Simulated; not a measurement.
SnC:
```
SnC
1.0
    0.00000     2.51688     2.51688
    2.51688     0.00000     2.51688
    2.51688     2.51688     0.00000
Sn C
1 1
Direct
  0.00000   0.00000   0.00000
  0.25000   0.25000   0.25000
```

Relaxed with PBEsol. Special points in fractions of this cell's reciprocal vectors: Γ (0.000, 0.000, 0.000); X (0.500, 0.000, 0.500); U (0.625, 0.250, 0.625); K (0.375, 0.375, 0.750); L (0.500, 0.500, 0.500); W (0.500, 0.250, 0.750).

Task: List the band energies nearest the valence-band maximum at these points for the unnamed program at the PBEsol with spin–orbit coupling level (PAW).

Result: In eV from the valence-band maximum; about four levels below and three above (degenerate sets whole), none deeper than 8.9 eV; points with the same levels are listed once.

```tsv
k	below	above
Γ	0.00 0.00 0.00 0.00	0.76 0.76 5.34 5.34
X	-3.21 -3.21 -3.01 -3.01	1.19 1.19 3.31 3.31
U	-4.77 -4.59 -2.57 -2.56	2.50 2.50 5.20
L	-1.30 -1.30 -1.17 -1.17	2.15 2.15 6.26 6.26
W	-4.39 -4.11 -4.04 -3.97	4.24 4.24 5.59 5.59
```

Space group F-43m (zinc blende). The start of the workflow was typed in or built on a structure type; neither database checked (COD, Materials Project) lists it. Its standing as an ambient phase is unchecked. The cell was relaxed with PBEsol under the symmetry of its start; of distortions, only those at the zone centre were tested. Its formation energy is positive at this level, so the cell may be metastable or incomplete.

Potentials: the earlier of the program's two PAW sets. The files were generated under PBE; for other functionals the program regenerates the frozen cores, and for LDA and PBEsol the local potential too.
